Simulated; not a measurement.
**ThAs (PbO-type structure)**

Computed with an electronic-structure code (plane waves, PAW, 420 eV cutoff): PBEsol, scalar-relativistic, no spin polarisation, Γ-centred 6×6×8 mesh, 0.05 eV Gaussian smearing. The datasets are the program's generated set soft_2.

```
CELL_PARAMETERS angstrom
5.65532 0.00000 0.00000
0.00000 5.65532 0.00000
0.00000 0.00000 4.26675
ATOMIC_POSITIONS crystal
Th 0.50000 0.00000 0.17242
Th 0.00000 0.50000 0.82758
As 0.00000 0.00000 0.00000
As 0.50000 0.50000 0.00000
```

The start was a prototype's sites filled with these elements. The Crystallography Open Database lists the compound in space group Fm-3m (rock salt), so this is a trial structure.

At this volume the pressure is -5.4 GPa, so the search was stopped short, and this level's equilibrium lies at a smaller volume.

Path: Γ–X–M–Γ–Z–R–A–Z | X–R | M–A, with Γ = (0.000, 0.000, 0.000), X = (0.000, 0.500, 0.000), M = (0.500, 0.500, 0.000), Z = (0.000, 0.000, 0.500), R = (0.000, 0.500, 0.500), A = (0.500, 0.500, 0.500) in reciprocal vectors of the calculation's cell.

Is it a metal or an insulator, and if it has a gap, where are the band edges on this path?

A metal: bands cross the Fermi level.

Bands as a text map, energy in eV from the Fermi level (dashes), each leg drawn with the same width:
```
  1.75 |****************************************************  *************
  1.50 |****************************************  * ***********************
  1.25 |***********     *************************************** ***  ******
  1.00 |**********  ***********  ******************************************
  0.75 |*    *******   ***** **** *     *****   *******   *********  ******
  0.50 | **   *   *******  **  * ******* *   *       ** **     *   **      
  0.25 |   * *           **      *    * **    ******** *      *         ***
  0.00 |----**-----------**------------**----------**-*----------------*---
 -0.25 |   *  *  **     *             *              ***     *        *    
 -0.50 |       **  **  *   *    *    *                  * ***        *     
 -0.75 |  *  **      ********    ****                    *         **      
 -1.00 | ****           ***** ***                                          
 -1.25 |******       ***    ***                                    *       
 -1.50 |*     *    **  *     ***                      *             *      
 -1.75 | **    ****     *   *  ***    *              * ** **               
 -2.00 |   *  *          * **   * **** *                 *  *        *     
 -2.25 |********          ********    ***           *   * ** *        *    
 -2.50 |****    **       *****   *********   ****  * *****  ***            
 -2.75 |  **      ***   *     **  **   ******    ******        ****   *****
 -3.00 |   **        ***   *    *   ***   ****     *    **      ******  *  
 -3.25 |    *             *      *     ****   ****** ***                 **
 -3.50 |     *            *       *        **       **       ******        
 -3.75 |      ***        *         ****  **  **     *   *****              
 -4.00 |         **      *             **      *****  **                 **
 -4.25 |           *    *                           **                 **  
 -4.50 |            *  **                                            **    
 -4.75 |             ***                                           **      
 -5.00 |                                                                   
        Γ      X      M      Γ      Z      R      A      ZX       RM      A
```

A formal count (Th⁴⁺, As³⁻) leaves 1 electron a formula unit beyond the anions' closed shells. It goes into the bands above the anion p states, which fits the metal found.

Spin–orbit coupling, which matters for such heavy elements, is left out.

Cost: the PBEsol single point behind this (4 atoms in its input) took 14 s of wall time on 4 threads (processor not recorded). The program was a development build.
